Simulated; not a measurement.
A plane-wave DFT run (scalar-relativistic PAW potentials unless the input names others): input and command.

```yaml
crystal:
  lattice:
    - [3.9626342201, 0.0, 0.0]
    - [-1.9813171101, 3.4317419005, 0.0]
    - [0.0, 0.0, 2.8954660592]
  atoms:
    - { symbol: "Y", position: [0.0, 0.0, 0.0], spin: 2.0 }
    - { symbol: F, position: [0.3333333333, 0.6666666667, 0.5] }
    - { symbol: F, position: [0.6666666667, 0.3333333333, 0.5] }
basis:
  ecutwfc: 420
kpoints:
  mp_grid: { grid: [12, 12, 16] }
hamiltonian:
  xc: pbe
scf:
  occupations: { method: gaussian, width: 0.1 }
  max_iter: 100
output:
  forces: true
  eigenvalues: true
  stress: true
```

```bash
dft run input.yaml --threads 1 --pin off --max-ram 2560MiB --backend cpu --events-out ev --progress --plain --runs-dir out
```

**Question.** Will this input run?

**Answer.** The program refuses it, because of a moment without spin polarisation (crystal.atoms[0].spin: not typed → 2.0). Without that key it is accepted.

Abridged log:
```
Error: inconsistent input (magnetization.spin_polarized): false but per-atom `spin:`, `per_species`, `initial_magnetization`, `magnetic_field`, or `spin_locking` is set
```